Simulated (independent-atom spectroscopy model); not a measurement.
**X-ray reflectivity of Si₃N₄ / Si**

Model calculation of the specular X-ray reflectivity by Parratt recursion with Névot-Croce roughness and Henke factors; no beam divergence or background; θ is the grazing angle of incidence, not 2θ. Photon energy 17479.3 eV; layers from the top.

```
layer  density (g/cm³)  thickness (nm)  roughness of its top (nm)
Si₃N₄             2.82            41.2                       0.92
   Si             2.33       substrate                       0.33
```

```
θ (°)  log₁₀ R
 0.06     0.00
 0.07     0.00
 0.08     0.00
 0.09     0.00
  0.1    -0.01
 0.11    -0.05
 0.12    -0.80
 0.13    -0.86
 0.14    -1.15
 0.15    -1.68
 0.16    -1.52
 0.17    -1.61
 0.18    -2.02
 0.19    -2.20
  0.2    -2.04
 0.21    -2.13
 0.22    -2.48
 0.23    -2.69
 0.24    -2.52
 0.25    -2.52
 0.26    -2.77
 0.27    -3.11
 0.28    -3.01
 0.29    -2.88
  0.3    -3.00
 0.31    -3.35
 0.32    -3.52
 0.33    -3.30
 0.34    -3.26
 0.35    -3.47
 0.36    -3.86
 0.37    -3.82
 0.38    -3.60
 0.39    -3.63
  0.4    -3.93
 0.41    -4.32
 0.42    -4.09
 0.43    -3.91
 0.44    -4.00
 0.45    -4.40
```

The reflectivity stays below one half from 0.12° on. Away from its ends the grid shows 7 minima deeper than 0.02 in log₁₀ R, and log₁₀ R is -4.4 at 0.45°.
